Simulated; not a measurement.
La$_{3}$Tl:
```xyz
4
Lattice="5.0734 0.0000 0.0000 0.0000 5.0734 0.0000 0.0000 0.0000 5.0734" Properties=species:S:1:pos:R:3 pbc="T T T"
La     0.0000     2.5367     2.5367
La     2.5367     0.0000     2.5367
La     2.5367     2.5367     0.0000
Tl     0.0000     0.0000     0.0000
```
The run started spin-polarised and ended ferromagnetic.

Relaxed with r²SCAN. Special points in fractions of this cell's reciprocal vectors: Γ (0.000, 0.000, 0.000); X (0.000, 0.500, 0.000); M (0.500, 0.500, 0.000); R (0.500, 0.500, 0.500).

### Question
List the band energies nearest the Fermi level at these points for r²SCAN in a plane-wave PAW code.

### Answer
In eV from the Fermi level; about four levels below and three above (degenerate sets whole), none deeper than 8.9 eV; points with the same levels are listed once.

```json
[
 {"k": "Γ ↑", "below": "-1.07 -1.07 -1.07 -0.80 -0.80", "above": "0.86 0.86 0.86"},
 {"k": "X ↑", "below": "-1.45 -0.90 -0.90 -0.84", "above": "0.69 1.13 1.16 1.16 1.16"},
 {"k": "M ↑", "below": "-1.52 -1.52 -0.18 -0.18", "above": "0.14 0.41 0.98 0.98"},
 {"k": "R ↑", "below": "-6.77 -1.29 -1.29 -1.29", "above": "0.19 0.19 0.19"},
 {"k": "Γ ↓", "below": "-0.61 -0.61 -0.61 -0.60 -0.60", "above": "0.85 0.85 0.85"},
 {"k": "X ↓", "below": "-1.39 -0.79 -0.79 -0.36", "above": "0.87 1.33 1.34"},
 {"k": "M ↓", "below": "-6.21 -1.54 -1.40 -1.40", "above": "0.14 0.14 0.15"},
 {"k": "R ↓", "below": "-6.82 -0.81 -0.81 -0.81", "above": "0.20 0.20 0.20"}
]
```

Space group Pm-3m (Cu3Au type). The first step of the workflow began from a Materials Project structure, measured or hypothetical; the Crystallography Open Database files this formula in space group No. 221, but the cells were not matched. Its standing as an ambient phase is unchecked. The r²SCAN relaxation kept the symmetry of its start; whether a distortion lowers the energy is not shown. Spin order of the final state: ferromagnetic, the only order run, not a proven ground state. The levels come from an 8×8×8 k-mesh with 0.1 eV Gaussian smearing, which gives 0.87 μB per cell; a 7×7×7 mesh with 0.05 eV gives 1.17 μB in nearly the same cell, so the spin splittings depend on these settings. Other orbital occupations within this spin state were not tried. Spin–orbit coupling is left out wherever it is not named.

Potentials: the later of the program's two PAW sets.
